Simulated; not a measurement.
Input file of a DFT run on PaBi with the program:

```yaml
crystal:
  lattice:
    - [5.0449117109, 1.0e-10, 0.0]
    - [-2.5224558555, 4.3690217014, 0.0]
    - [0.0, 0.0, 8.1872879461]
  atoms:
    - { symbol: Pa, position: [0.6666666667, 0.3333333333, 0.0018641811], spin: 1.59 }
    - { symbol: Pa, position: [0.3333333333, 0.6666666667, 0.5018641811], spin: 1.59 }
    - { symbol: Bi, position: [0.6666666667, 0.3333333333, 0.6233358189] }
    - { symbol: Bi, position: [0.3333333333, 0.6666666667, 0.1233358189] }
basis:
  ecutwfc: 420
  ecutrho_ratio: 4
kpoints:
  mp_grid: { grid: [4, 4, 2] }
hamiltonian:
  xc: lda
scf:
  occupations: { method: gaussian, width: 0.05 }
output:
  forces: true
  stress: true
  eigenvalues: true
  populations: true
magnetization:
  spin_polarized: true
relax:
  f_tol: 0.01
  max_steps: 40
  cell: { stress_tol: 0.1, fix: [volume] }
```

This is a trial structure: such lanthanide and actinide compounds mostly take the rock-salt structure.

What will the run give?

Energy lowered by 317.4 meV/atom, pressure -7.1 GPa, gap on the mesh zero (metallic), site spin moments Pa 1.27 μB (LDA, scalar-relativistic).

Output, machine lines left out:

```
band count auto-derived: 46 (N_el = 56.0; filled up to band 28; 36 by the electrons, moments and atoms)
Pseudopotentials: kind: paw
Pseudopotential: Pa, paw, valence charge 13, recommended cutoff 420 eV (normal), Pa.paw
Pseudopotential: Bi, paw, valence charge 15, recommended cutoff 420 eV (normal), Bi.paw
Crystal: 4 atoms, lattice volume = 180.459 Å³
Basis set: ecut = 420 eV, 3537 PW (Γ)
Bands: 46, of which v1, the nominal top of the filled ones, is band 28 counted from 1 (27 counted from 0)
Symmetry: 12 space group operations
Space group: P63mc (ITA 186), of the structure as read, at distance tolerance 5.7e-5 Å
Magnetic group: BNS 186.203 (UNI 1433), of the structure as read, at distance tolerance 5.7e-5 Å
k-points: 8 of 32
Initial density: superposition of atomic densities (chi_scale 0.1, normalization cell)
Starting moments: Σ|m| = 3.18 μB on 2 of 4 sites
Initial wavefunctions: pseudopotential atomic-orbital guess
Functional: x = slater, c = lda
```

SCF trace (energy estimate counted from the last row; the run made several SCF loops, for ionic steps, more bands or searches for a lower state, numbered loop.iteration):
```tsv
iteration	ΔE (eV)	density residual (eV)	M (μB)
1.1	0.997	2.02e0	3.136
1.2	1.244	1.21e0	3.200
1.3	1.424	1.13e-1	3.601
1.4	1.282	2.29e-2	3.933
1.5	1.274	1.06e-3	3.937
1.6	1.270	2.85e-4	3.937
1.7	1.270	7.48e-5	3.937
1.8	1.270	8.41e-6	3.937
1.9	1.270	6.20e-7	3.937
1.10	1.270	4.55e-8	3.937
1.11	1.270	6.92e-9	3.937
2.1	1.262	8.59e-4	3.937
2.2	1.262	2.51e-4	3.937
…	…	…	…
12.1	-1.0e-06	3.82e-9	3.082
12.2	0.000	7.23e-10	3.082
12.3	0.000	7.68e-11	3.082
12.4	0.000	8.59e-11	3.082
```

```
SCF converged after 4 iterations
Magnetization: 3.0815 μB (29.5408 up, 26.4592 down)
Absolute magnetization: 3.2086 μB (∫|ρ↑−ρ↓|, with the PAW one-centre terms)
Per-site moments (μB) at R_I (Å): [(1.26526, 1.32681), (1.26526, 1.32681), (-0.02453, 1.32681), (-0.02453, 1.32681)]
Free energy (F): -50726.288157 eV
E sigma→0 (E₀):  -50726.271111 eV
Entropy (-TS):   -0.034094 eV (-8.523 meV/atom)
Fermi energy:    8.452023 eV
--- Forces (eV/Å), atoms counted from 1 ---
  atom   1  Pa     0.00000000     0.00000000     0.00032182
  atom   2  Pa     0.00000000     0.00000000     0.00032182
  atom   3  Bi     0.00000000     0.00000000    -0.00032185
  atom   4  Bi     0.00000000     0.00000000    -0.00032185
--- Stress (GPa, compression-positive) ---
       -7.092333       0.000000       0.000000
        0.000000      -7.092333       0.000000
        0.000000       0.000000      -7.104444
  P = ⅓ Tr σ = -7.0964 GPa (-70.964 kbar)
--- Relaxed structure (10 steps of the walk, 10 accepted, 2 SCFs on fresh bases) ---
  F+E_penalty+E_count = -50726.28815733 eV   max|allowed force component| = 3.218e-4 eV/Å   (the final SCF, on the basis selected at the relaxed cell)
  cell:  # Å, volume = 180.4587 Å³
    - [5.69132, 0.00000, 0.00000]
    - [-2.84566, 4.92883, 0.00000]
    - [0.00000, 0.00000, 6.43311]
  atoms:
    - { symbol: Pa, position: [0.66667, 0.33333, 0.06260] }
    - { symbol: Pa, position: [0.33333, 0.66667, 0.56260] }
    - { symbol: Bi, position: [0.66667, 0.33333, 0.56260] }
    - { symbol: Bi, position: [0.33333, 0.66667, 0.06260] }
--- Löwdin populations: 4 sites ---
  site symbol       q [e]    m [muB]
     0     Pa     12.8270     1.6102
     1     Pa     12.8270     1.6102
     2     Bi     15.1243    -0.0793
     3     Bi     15.1243    -0.0793
```

These numbers lack spin–orbit coupling. Site moments are of spin, integrated over atomic spheres. Only parallel moments were tried, so the real magnetic order may be another. The k-mesh is coarse, so small energy differences aren't converged.

The LDA fixed-volume relaxation behind this (4 atoms in its input) took 65 s (wall time) on 4 threads (processor not recorded). The program was a development build.
